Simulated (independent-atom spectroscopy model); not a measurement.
## X-ray reflectivity of SiC / SiO₂

Model calculation of the specular X-ray reflectivity by Parratt recursion with Névot-Croce roughness and Henke factors; no beam divergence or background; θ is the grazing angle of incidence, not 2θ. Photon energy 17479.3 eV; layers from the top.

```tsv
layer	density (g/cm³)	thickness (nm)	roughness of its top (nm)
SiC	2.79	15	0.18
SiO₂	2.2	substrate	0.84
```

```tsv
θ (°)	log₁₀ R
0.08	0.00
0.11	-0.29
0.14	-1.04
0.17	-1.93
0.2	-2.08
0.23	-2.19
0.26	-2.56
0.29	-2.97
0.32	-3.01
0.35	-3.04
0.38	-3.25
0.41	-3.55
0.44	-3.65
0.47	-3.64
0.5	-3.75
0.53	-3.96
0.56	-4.10
0.59	-4.11
0.62	-4.16
0.65	-4.30
0.68	-4.43
0.71	-4.49
0.74	-4.53
0.77	-4.61
0.8	-4.72
0.83	-4.79
0.86	-4.84
0.89	-4.89
0.92	-4.97
0.95	-5.05
0.98	-5.10
1.01	-5.15
1.04	-5.22
1.07	-5.28
1.1	-5.34
1.13	-5.39
1.16	-5.44
1.19	-5.50
1.22	-5.56
1.25	-5.61
1.28	-5.66
1.31	-5.71
1.34	-5.76
1.37	-5.81
1.4	-5.86
1.43	-5.90
1.46	-5.95
1.49	-6.00
1.52	-6.05
1.55	-6.09
1.58	-6.14
1.61	-6.19
1.64	-6.23
1.67	-6.28
1.7	-6.32
1.73	-6.36
1.76	-6.41
1.79	-6.45
1.82	-6.50
1.85	-6.54
```

The reflectivity stays below one half from 0.14° on. Away from its ends the grid shows no minima deeper than 0.02 in log₁₀ R, and log₁₀ R is -6.5 at 1.85°.
